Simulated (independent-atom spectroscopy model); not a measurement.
## Angle-resolved photoemission from 3.5 nm GaN on SiC

Calculated: angle-resolved photoelectron peak ratio of a uniform film on a substrate, with effective attenuation lengths from TPP-2M inelastic mean free paths (nominal band gaps) corrected for elastic scattering by the single-scattering albedo, Dirac-Hartree-Slater cross sections, magic-angle geometry in the dipole approximation. Angles are from the surface normal. Film GaN (5.7 g/cm³) on SiC (3.21 g/cm³), photon energy 1486.7 eV, peaks Ga 2p3/2 (film) and C 1s (substrate).

Attenuation lengths: 0.734 nm for the film peak in the film, 1.89 nm for the substrate peak in the film and 2.32 nm in the substrate.

The ratio is R = R∞·[1 − exp(−d/(L_f cos θ))]/exp(−d/(L_s cos θ)), with L_f and L_s the first two lengths and R∞ = 5.779 the ratio of the bulk signals, which holds the third.

```tsv
emission angle (°)	film/substrate ratio
0	36.4
10	37.5
20	41.1
30	48.6
40	64.4
45	78.8
50	102
55	145
```
